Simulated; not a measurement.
A starting guess for PtW:

```xyz
2
Lattice="2.7683 0.0000 0.0000 0.0000 2.7683 0.0000 0.0000 0.0000 3.8367" Properties=species:S:1:pos:R:3 pbc="T T T"
Pt     0.0000     0.0000     0.0000
W      1.3842     1.3842     1.9183
```

### Question
What pressure does the unnamed program at the PBE level (PAW) find here?

### Answer
21.3 GPa.

### Question
Cell and atoms are relaxed under the start's symmetry. What changes?

### Answer
The volume grows by 6.1 % and the energy changes by -115 meV/atom; space group P4/mmm. Structure at the end of this first relaxation, on a coarse k-mesh:
```xyz
2
Lattice="2.7449 0.0000 0.0000 0.0000 2.7449 0.0000 0.0000 0.0000 4.1387" Properties=species:S:1:pos:R:3 pbc="T T T"
Pt     0.0000     0.0000     0.0000
W      1.3724     1.3724     2.0694
```

The start of the workflow was typed in or built on a structure type; neither database checked (COD, Materials Project) lists it. Whether it is the stable phase at ambient conditions was not checked. Symmetry was held in the PBE relaxation; its stability against distortions is not shown here. No spin polarisation was allowed. Spin–orbit coupling is left out wherever it is not named.

Potentials: the earlier of the program's two PAW sets.
